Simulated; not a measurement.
What a trial cell of TaSiO3 relaxes into

The calculation used DFT PBE, scalar-relativistic, plane waves, PAW. Cutoff 420 eV, Gaussian smearing, Γ-centred meshes. Cell and atoms relax first on a coarse mesh, the cell is then made exact in the group found at 0.06 to 0.08 Å, and last on a converged mesh; the steps can't lower the symmetry of their start. No spin polarisation.

The guess for TaSiO3 was proposed by analogy with related compounds (R-3, No. 148). Its size is a guess.

```
CELL_PARAMETERS angstrom
2.50000 1.44338 5.21667
-2.50000 1.44338 5.21667
0.00000 -2.88675 5.21667
ATOMIC_POSITIONS crystal
Ta 0.66700 0.66700 0.66700
Ta 0.33300 0.33300 0.33300
Si 0.07500 0.07500 0.07500
Si 0.92500 0.92500 0.92500
O 0.07300 0.74000 0.40600
O 0.74000 0.40600 0.07300
O 0.40600 0.07300 0.74000
O 0.92700 0.26000 0.59400
O 0.59400 0.92700 0.26000
O 0.26000 0.59400 0.92700
```

Energies over the elements count from the elements' standard structures at the same level (O₂ as a molecule), with no fitted energy shifts.

**Question.** Describe the relaxed structure.

**Answer.** The symmetry stays R-3 (No. 148). The volume per atom grows by 14.8 %, from 11.3 to 13.0 Å³. The shortest distance stays 1.67 Å (Si–O). The ratio c/a of the conventional cell changes by a factor of 1.17. Conventional cell: a = 4.968 Å, c = 18.199 Å. Ta is surrounded by 6 O at 2.20 Å, 3 Ta at 2.87 Å and 6 Si at 3.08 Å; Si is surrounded by 3 O at 1.67 Å, 1 Si at 2.24 Å, 3 O at 3.04 Å and 6 Ta at 3.08 Å; O has 1 Si at 1.67 Å and 2 Ta at 2.20 Å.

Space group R-3:H (No. 148). a = 4.968 Å, b = 4.968 Å, c = 18.199 Å, α = 90.00°, β = 90.00°, γ = 120.00°
```tsv
atom	site	symmetry	x	y	z
Ta	6c	3.	0.3333	0.6667	0.0003
Si	6c	3.	0.6667	0.3333	0.2718
O	18f	1	0.3356	0.3322	0.2545
```

**Question.** Give its energy and gap.

**Answer.**

- Energy over the elements: −1.92 eV/atom
- Gap on the 6×6×6 mesh of the 10-atom cell: 0 eV (a metal)

The last run used Gaussian smearing of 0.10 eV. No dispersion correction is applied, so the spacing and binding between layers, chains or molecules are poorly described. Spin–orbit coupling, which can matter for Ta, is left out. A structure relaxed within its symmetry needn't be a true minimum. Another cell of the same search, in Pmma, lies 205 meV/atom lower, so this cell isn't the stable form at this level.

Wall times with 10 atoms in the input, where recorded: PBE single point (2 runs), 27 to 28 s each; PBE cell relaxation (3 runs), 28 s to 5.6 min each. They ran on one thread of Intel Xeon 6975P-C (Granite Rapids). Launch command: `dft run input.yaml --threads 1 --pin off --max-ram 2560MiB --backend cpu --events-out ev --progress --plain --runs-dir out`. This isn't a like-for-like benchmark. The hosts were shared with other jobs. The program was a development build.
